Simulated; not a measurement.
One crystal and one scan (scan of one atom of the cell) at two levels, PBE (plane waves to 420 eV, PAW, scalar-relativistic) and r2SCAN (plane waves to 500 eV, PAW, scalar-relativistic), each from its own relaxed cell and on its own mesh. The cell shown is that of PBE.

Mg₂Si (antifluorite type, space group Fm-3m)

```
Mg2Si
1.0
    0.00000     3.18221     3.18221
    3.18221     0.00000     3.18221
    3.18221     3.18221     0.00000
Si Mg
1 2
Cartesian
  0.00000   0.00000   0.00000
  1.59111   1.59111   1.59111
  4.77332   4.77332   4.77332
```

In each cell atom 1 (Si, nearest neighbour Mg at 2.756 Å; its periodic images, 4.5 Å or more away, move with it) moves by s·(0.707, 0.707, 0.000) (along Cartesian [110]), the rest being held.

The energy includes the smearing's −TS. Mg2Si was relaxed with its symmetry unable to fall. The PAW data are the program's earlier set. Both scans cover s from -0.550 to 0.550 Å.

ΔE (meV/cell), each from the undisplaced structure of its own level:

```tsv
s (Å)	PBE	r2SCAN
-0.550	873	withheld
-0.440	528	573
-0.330	283	307
-0.220	121	132
-0.110	30	32
0.000	0	0
0.110	30	32
0.220	121	132
0.330	283	307
0.440	528	573
0.550	873	withheld
```

Question: Estimate the r2SCAN value at 0.550 from the PBE value there and the ratio of the two levels in the two nearest given rows on that side of the minimum.

Answer: At 0.440 and 0.330 the ratio r2SCAN/PBE averages 1.085, which gives 1.085 × 873 = 947 meV/cell. The calculation gives 945 meV/cell, +8.2 % against PBE.

(For displaced atoms, the force is minus the slope of the energy, and its curvature is a force constant, which sets phonon frequencies.)
